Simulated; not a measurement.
Hf2NS2:
```yaml
crystal:
  lattice:
    - [3.41074, 0.00000, 0.00000]
    - [-1.70537, 2.95379, 0.00000]
    - [0.00000, 0.00000, 38.00000]
  atoms:
    - { symbol: S, position: [0.33333, 0.66667, 0.42538] }
    - { symbol: Hf, position: [0.66667, 0.33333, 0.46631] }
    - { symbol: N, position: [0.00000, 0.00000, 0.50000] }
    - { symbol: Hf, position: [0.33333, 0.66667, 0.53369] }
    - { symbol: S, position: [0.66667, 0.33333, 0.57462] }
```
The layer is periodic in x and y and isolated along z.

Relaxed with PBE. Special points in fractions of this cell's reciprocal vectors: Γ (0.000, 0.000, 0.000); M (0.500, 0.000, 0.000); K (0.333, 0.333, 0.000).

**Question.** List the band energies nearest the Fermi level at these points for PBE with spin–orbit coupling in a plane-wave PAW code.

**Answer.** In eV from the Fermi level; about four levels below and three above (degenerate sets whole), none deeper than 8.9 eV; points with the same levels are listed once.

| k | below | above |
|---|---|---|
| Γ | -0.87 -0.87 -0.77 -0.77 | 0.57 0.57 0.64 0.64 |
| M | -1.80 -1.80 -1.10 -1.10 | 1.71 1.71 3.38 3.38 |
| K | -2.93 -2.93 -2.88 -2.88 | 1.46 1.46 1.52 1.52 |

Space group P-3m1 (M2XT2 MXene (fcc sites)-type). The layer was typed in or built on a layer type; whether it exists free-standing was not checked. The cell was relaxed with PBE under the symmetry of its start; whether a distortion lowers the energy is not shown. The workflow began spin-polarised and lost its moments.

Potentials: the later of the program's two PAW sets.
